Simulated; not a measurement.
Relaxed-ion elastic tensor of PtS (NiAs type, P6_3/mmc) in GPa (Voigt order), PBEsol (plane waves, PAW); density 11.65 g/cm³, 16.18 Å³ per atom.

```
  136    201    140    0.0    0.0    0.0
  201    136    140    0.0    0.0    0.0
  140    140    302    0.0    0.0    0.0
  0.0    0.0    0.0  -34.6    0.0    0.0
  0.0    0.0    0.0    0.0  -34.6    0.0
  0.0    0.0    0.0    0.0    0.0  -32.4
```

Problem. Is the crystal mechanically stable?

Solution. No: the smallest eigenvalue of C is -64.9 GPa.

The start of the workflow was typed in or built on a structure type; neither database checked (COD, Materials Project) lists it. COD files the formula under space group No. 131. Whether it is the stable phase at ambient conditions was not checked. The cell was relaxed with PBEsol under the symmetry of its start. At this level the phase is mechanically unstable. The run is not spin-polarised. As this level gives no gap, shear constants depend on the k-mesh and smearing (Fermi–Dirac, 0.1 eV here). Spin–orbit coupling is left out wherever it is not named.

Potentials: the earlier of the program's two PAW sets. The files were generated under PBE; for other functionals the program regenerates the frozen cores, and for LDA and PBEsol the local potential too.
